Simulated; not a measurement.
LaS:
```yaml
crystal:
  lattice:
    - [0.00000, 2.94101, 2.94101]
    - [2.94101, 0.00000, 2.94101]
    - [2.94101, 2.94101, 0.00000]
  atoms:
    - { symbol: La, position: [0.00000, 0.00000, 0.00000] }
    - { symbol: S, position: [0.50000, 0.50000, 0.50000] }
```

Relaxed with PBE. Special points in fractions of this cell's reciprocal vectors: Γ (0.000, 0.000, 0.000); X (0.500, 0.000, 0.500); U (0.625, 0.250, 0.625); K (0.375, 0.375, 0.750); L (0.500, 0.500, 0.500); W (0.500, 0.250, 0.750).

**Question.** List the band energies nearest the Fermi level at these points for DFT-PBE with PAW potentials.

**Answer.** In eV from the Fermi level; about four levels below and three above (degenerate sets whole), none deeper than 8.9 eV; points with the same levels are listed once.

```json
[
 {"k": "Γ", "below": "-3.28 -3.28 -3.28", "above": "0.20 0.20 0.20"},
 {"k": "X", "below": "-3.72 -3.34 -3.34 -1.83", "above": "1.59 1.59 1.71 1.71"},
 {"k": "U", "below": "-4.44 -4.03 -3.80 -0.49", "above": "1.37 1.49 1.66"},
 {"k": "L", "below": "-5.73 -4.72 -4.72", "above": "1.06 1.41 1.41"},
 {"k": "W", "below": "-4.71 -3.78 -3.78", "above": "0.44 0.44 1.65 1.65"}
]
```

Space group Fm-3m (rock salt). The first step of the workflow began from a Materials Project structure, measured or hypothetical; the Crystallography Open Database files this formula in space group No. 225, but the cells were not matched. Whether it is the stable phase at ambient conditions was not checked. Symmetry was held in the PBE relaxation; whether a distortion lowers the energy is not shown. With an odd number of electrons in the cell and no spin polarisation, the count alone makes it a metal. Spin–orbit coupling is left out wherever it is not named.

Potentials: the later of the program's two PAW sets.
